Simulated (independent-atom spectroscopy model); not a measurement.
# Ion backscattering of Rb₂LiAlF₆

Material: Rb₂LiAlF₆, density 3.802 g/cm³ (from a DFT-relaxed cell). Simulated ion backscattering from a thin film (Rutherford cross sections with L'Ecuyer screening, mean atomic weights, no energy loss or resonances); ideal resolution, and atoms about as light as the ion give no peak.

Conditions: 0.3 MeV ¹H ions, scattering angle 165°.

```
energy (keV)  assignment  relative intensity  kinematic factor  cross section (b/sr)
       168.8          Li                0.32            0.5628                 0.129
       243.5           F                18.0            0.8117                  1.20
       259.0          Al                 6.3            0.8634                  2.50
       286.4          Rb               100.0            0.9547                  20.0
```

Question: How do the shares of the listed intensity compare with the atomic fractions?

Answer: Rb: 80.3 % of the intensity, 20.0 % of the atoms; F: 14.4 % of the intensity, 60.0 % of the atoms; Al: 5.0 % of the intensity, 10.0 % of the atoms; Li: 0.3 % of the intensity, 10.0 % of the atoms. The Rutherford cross section grows roughly as Z².
